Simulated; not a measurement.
Input:

MoIr:
```xyz
4
Lattice="4.4318 0.0000 0.0000 0.0000 2.7577 0.0000 0.0000 0.0000 4.8205" Properties=species:S:1:pos:R:3 pbc="T T T"
Mo     1.1079     0.0000     3.9987
Mo     3.3238     0.0000     0.8218
Ir     1.1079     1.3788     1.5664
Ir     3.3238     1.3788     3.2541
```

This is the r²SCAN-relaxed structure.

**Question.** All from r²SCAN in a plane-wave PAW code, unless another level is named. Estimate the density of states at the Fermi level.

**Answer.** 0.66 states/eV per atom (mean over ±0.08 eV).

**Question.** And the formation energy from the elements (no fitted shifts)?

**Answer.** -0.34 eV/atom.

Space group Pmma. The first step of the workflow began from a Materials Project structure, measured or hypothetical; the Crystallography Open Database files this formula in space group No. 51, but the cells were not matched. Its standing as an ambient phase is unchecked. The r²SCAN relaxation kept the symmetry of its start; whether a distortion lowers the energy is not shown. No spin polarisation was allowed. The references are the lowest solids computed at this level, not always the standard phases. Scalar-relativistic: spin–orbit coupling is off unless named, which matters more the heavier the elements.

Potentials: the later of the program's two PAW sets.
